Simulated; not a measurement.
MgAu4Se4Cl4O12: field gradients at two levels of theory

Cell: a Materials Project structure (computed, not necessarily an observed phase), taken as it stands.

```
Mg Se Au Cl O
1.0
     4.91367    0.00000    0.00000
    -0.06592   10.24228    0.00000
    -0.70967   -2.23680   10.97576
Mg Se Au Cl O
1 4 4 4 12
Cartesian
  1.6664 5.6904 9.2125
  1.0122 0.8741 3.0614
  3.4077 0.4852 9.8998
  0.6382 6.9640 1.1219
  3.8711 7.2310 7.7343
  4.7332 3.8127 1.9304
  -0.0312 9.9819 0.0675
  3.9225 3.9619 9.0391
  4.4410 -0.8329 5.4837
  2.2078 4.0108 7.5016
  1.2879 4.5753 3.5310
  3.1609 7.5843 4.7261
  0.7514 1.0068 6.1361
  1.4025 0.1478 1.5211
  0.5527 4.5736 10.4423
  4.5895 1.9491 2.7151
  4.3001 8.1470 0.8463
  4.4102 5.6636 1.1337
  -0.2055 -0.6944 10.3261
  3.4411 3.1321 0.5050
  0.5588 6.9453 8.1639
  -0.0262 -0.4538 3.5567
  -0.3780 1.6591 9.5327
  3.0411 7.2614 9.3714
  3.9438 -1.2849 7.4159
```

Sites (sets of like atoms) are named by element and the number of their first atom in this list.

First run. All values are calculated (DFT, PBE, plane waves and PAW, scalar-relativistic, 420 eV cutoff, Γ-centred 6×3×3 k-points, Fermi–Dirac smearing 0.05 eV), not measured.

| site | atom | V_zz (10²¹ V/m²) | η |
| --- | --- | --- | --- |
| Mg | 1 | 1.56 | 0.81 |
| Se2 | 2 | -29.5 | 0.18 |
| Se3 | 3 | -32.5 | 0.29 |
| Se4 | 4 | -30.2 | 0.23 |
| Se5 | 5 | -30.9 | 0.42 |
| Au6 | 6 | 13.09 | 0.36 |
| Au7 | 7 | 5.75 | 0.41 |
| Au8 | 8 | 23.7 | 0.32 |
| Au9 | 9 | 11.82 | 0.67 |
| Cl10 | 10 | 19.56 | 0.45 |
| Cl13 | 13 | 29.1 | 0.11 |
| O15 | 15 | 12.41 | 0.71 |
| O16 | 16 | 14.71 | 0.99 |
| O23 | 23 | 14.10 | 0.47 |

Second run. The same atoms and settings, except that the functional is r2SCAN and the cutoff is 500 eV.

Q: Given the first result, estimate the second.

A: 

| site | atom | V_zz | η | change of V_zz |
| --- | --- | --- | --- | --- |
| Mg | 1 | 1.51 | 0.88 | -0.05 |
| Se2 | 2 | -31.6 | 0.17 | -2.08 |
| Se3 | 3 | -34.8 | 0.29 | -2.32 |
| Se4 | 4 | -32.3 | 0.24 | -2.09 |
| Se5 | 5 | -33.3 | 0.41 | -2.34 |
| Au6 | 6 | 9.72 | 0.49 | -3.37 |
| Au7 | 7 | 7.79 | 0.73 | +2.04 |
| Au8 | 8 | 28.6 | 0.53 | +4.93 |
| Au9 | 9 | 8.63 | 0.42 | -3.19 |
| Cl10 | 10 | 18.93 | 0.44 | -0.63 |
| Cl13 | 13 | 28.6 | 0.08 | -0.49 |
| O15 | 15 | 13.14 | 0.64 | +0.73 |
| O16 | 16 | 15.24 | 0.99 | +0.53 |
| O23 | 23 | 14.92 | 0.42 | +0.82 |

The largest change of V_zz is on Au8, from 23.7 to 28.6. In per cent, |V_zz| changes by -3 on Mg, +7 to +8 on Se, -27 to +35 on Au, -3 to -2 on Cl, +4 to +6 on O (all sites that start above 0.5). Where |V_zz| stays above 0.1 and the axes keep their order, η moves most on Au7, from 0.41 to 0.73. On Au6 V_xx and V_yy change places (or their axes turn by over 50°), so the two values of η hide a larger change. The table leaves out 11 of the 25 sites, with |V_zz| up to 28.94; their tensors move by 0.88 at most along any direction. The statements above cover all sites.

For the first run: The largest force is 0.3 eV/Å, so the atoms aren't at the calculated equilibrium and relaxing them would move these values. Spin–orbit coupling is left out, which by the program's warning shifts gradients at and beside heavy atoms such as Au by some per cent, and by up to a factor of two.
For the second run: The largest force is 1.1 eV/Å, so the atoms aren't at the calculated equilibrium and relaxing them would move these values. Spin–orbit coupling is left out, which by the program's warning shifts gradients at and beside heavy atoms such as Au by some per cent, and by up to a factor of two. With these PAW files V_zz is typically within 2 to 3 % of all-electron values, but misses above 10 % occur on Au.

Cost: of two timed runs behind this (inputs of 25 atoms), the shorter took 7 min of wall time and the longer 14 min, on 2 threads of Intel Xeon at 2.5 GHz (Skylake/Cascade Lake). Launch command: `dft run input.yaml --threads 2 --pin off --max-ram 5120MiB --backend cpu --events-out ev --progress --plain --runs-dir out`. The hosts were shared, and the program was a development build.
